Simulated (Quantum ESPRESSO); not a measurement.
```yaml
crystal:
  lattice:
    - [2.64243, 1.52560, 4.84596]
    - [-2.64243, 1.52561, 4.84596]
    - [0.00000, -3.05121, 4.84596]
  atoms:
    - { symbol: Li, position: [0.63781, 0.63781, 0.63781] }
    - { symbol: Li, position: [0.36219, 0.36219, 0.36219] }
    - { symbol: Nb, position: [0.85560, 0.85560, 0.85560] }
    - { symbol: Nb, position: [0.14440, 0.14440, 0.14440] }
    - { symbol: O, position: [0.04584, 0.43784, 0.78391] }
    - { symbol: O, position: [0.95416, 0.56216, 0.21609] }
    - { symbol: O, position: [0.78391, 0.04584, 0.43784] }
    - { symbol: O, position: [0.21609, 0.95416, 0.56216] }
    - { symbol: O, position: [0.43784, 0.78391, 0.04584] }
    - { symbol: O, position: [0.56216, 0.21609, 0.95416] }
```
Geometry: a computed entry of the Materials Project; it was not checked against measured cells. It is LiNbO3 in R-3; whether this form has been observed was not checked. Stability against distortions was not tested. Forces on the atoms reach 0.46 eV/Å at this level. The run has no spin polarisation.

A lattice sum over point charges, one formal value an element (Li +1, Nb +5, O -2), with no Sternheimer factor, costs far less than a self-consistent run. Taken along the main axis of each site's self-consistent tensor, it gives:

| site | V along that axis, point charges (a.u.) |
|---|---|
| Nb (atoms 3, 4) | -0.008 |
| O (atoms 5, 6, 7, 8, 9, 10) | 0.009 |

Question: How do the values of PBE PAW (JTH datasets; density from pw.x of a modified build of Quantum ESPRESSO, gradients reconstructed from it by a script) compare?

Answer: 
```json
[
 {"site": "Nb", "Vzz, PAW (a.u.)": "0.789", "PAW over point charges": "-95"},
 {"site": "O", "Vzz, PAW (a.u.)": "0.190", "PAW over point charges": "21"}
]
```
Along that axis the sign differs on Nb.  Cores are frozen. Against all-electron runs on small test molecules, this scheme's |Vzz| missed by −2 to +6 % on O. Nb had no test against all-electron runs.
